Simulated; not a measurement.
BN:
```
CELL_PARAMETERS angstrom
      4.40182     0.00000     0.00000
      0.00000     4.40182     0.00000
      0.00000     0.00000     2.53815
ATOMIC_POSITIONS crystal
  B  0.17420 0.82580 0.50000
  B  0.82580 0.17420 0.50000
  B  0.67420 0.67420 0.00000
  B  0.32580 0.32580 0.00000
  N  0.81226 0.81226 0.50000
  N  0.18774 0.18774 0.50000
  N  0.68774 0.31226 0.00000
  N  0.31226 0.68774 0.00000
```

Relaxed with r²SCAN. Special points in fractions of this cell's reciprocal vectors: Γ (0.000, 0.000, 0.000); X (0.000, 0.500, 0.000); M (0.500, 0.500, 0.000); Z (0.000, 0.000, 0.500); R (0.000, 0.500, 0.500); A (0.500, 0.500, 0.500).

Question: List the band energies nearest the valence-band maximum at these points for r²SCAN (plane waves, PAW).

Answer: In eV from the valence-band maximum; about four levels below and three above (degenerate sets whole), none deeper than 8.9 eV; points with the same levels are listed once.

```csv
k,below,above
Γ,-0.50 -0.27 -0.04 -0.04,7.68 8.24 9.21 9.21
X,-1.55 -1.55 -1.35 -1.35,8.66 8.66 9.13 9.13
M,-2.81 -2.81 -2.64 -2.64,8.20 8.20 9.00 9.00
Z,-4.40 -4.40 -3.59 -3.59,7.11 7.11 11.07 11.07
R,-3.79 -3.79 -2.35 -2.35,7.45 7.45 9.57 9.57
A,-3.18 -3.18 -2.65 -2.65,6.84 6.84 7.61 7.61
```

Space group P4_2/mnm. The first step of the workflow began from a Materials Project structure, measured or hypothetical; the Crystallography Open Database copy checked does not list it. It is none of the well-known phases of BN: hexagonal (space group No. 194), cubic zincblende (No. 216) and wurtzite (No. 186). The cell was relaxed with r²SCAN under the symmetry of its start; whether a distortion lowers the energy is not shown.

Potentials: the earlier of the program's two PAW sets.
